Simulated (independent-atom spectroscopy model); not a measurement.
## X-ray reflectivity of InSb / SiC

Model calculation of the specular X-ray reflectivity by Parratt recursion with Névot-Croce roughness and Henke factors; no beam divergence or background; θ is the grazing angle of incidence, not 2θ. Photon energy 10000 eV; layers from the top.

```csv
layer,density (g/cm³),thickness (nm),roughness of its top (nm)
InSb,5.4,5.61,0.54
SiC,3.21,substrate,0.95
```

```
θ (°)  log₁₀ R
  0.1    -0.03
 0.15    -0.05
  0.2    -0.10
 0.25    -0.72
  0.3    -1.06
 0.35    -1.36
  0.4    -1.65
 0.45    -1.94
  0.5    -2.24
 0.55    -2.56
  0.6    -2.86
 0.65    -3.13
  0.7    -3.31
 0.75    -3.41
  0.8    -3.48
 0.85    -3.55
  0.9    -3.63
 0.95    -3.74
    1    -3.87
 1.05    -4.02
  1.1    -4.18
 1.15    -4.34
  1.2    -4.50
 1.25    -4.64
  1.3    -4.77
 1.35    -4.87
  1.4    -4.97
 1.45    -5.07
  1.5    -5.17
 1.55    -5.28
  1.6    -5.40
 1.65    -5.52
  1.7    -5.65
 1.75    -5.77
  1.8    -5.90
 1.85    -6.02
  1.9    -6.15
 1.95    -6.27
    2    -6.39
 2.05    -6.51
```

The reflectivity stays below one half from 0.25° on. Away from its ends the grid shows no minima deeper than 0.02 in log₁₀ R, and log₁₀ R is -6.5 at 2.05°.
